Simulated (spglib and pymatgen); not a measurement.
Ta2GaC: a form to analyse

An unreduced description of a crystal follows.

```
CELL_PARAMETERS angstrom
      3.11135     0.00000    13.56342
     -1.55567     2.69451    13.56342
     -3.11135     0.00000     0.00000
ATOMIC_POSITIONS crystal
  C  0.02758 0.20658 0.87051
  C  0.52758 0.20658 0.37051
  Ga 0.94425 0.53991 0.12051
  Ga 0.11091 0.87325 0.62051
  Ta 0.28485 0.53991 0.46111
  Ta 0.60365 0.53991 0.77991
  Ta 0.77031 0.87325 0.27991
  Ta 0.45151 0.87325 0.96111
```

What is the symmetry of this crystal? Give space group, standard cell and sites.

Hexagonal, point group 6/mmm, Pearson symbol hP8; the primitive cell holds 8 atoms. Sites, in one of the equivalent choices of origin:

Space group P6₃/mmc (No. 194); a = b = 3.1113 Å, c = 13.5634 Å, α = β = 90.00°, γ = 120.00°

```json
[
 {"atom": "Ta", "site": "4f", "symmetry": "3m.", "x": "0.6667", "y": "0.3333", "z": "0.0906"},
 {"atom": "Ga", "site": "2c", "symmetry": "-6m2", "x": "0.3333", "y": "0.6667", "z": "0.2500"},
 {"atom": "C", "site": "2a", "symmetry": "-3m.", "x": "0.0000", "y": "0.0000", "z": "0.0000"}
]
```

Coordinates from mp-1025427 of the Materials Project (computed, not measured). By spglib and pymatgen, symprec 0.01 Å.
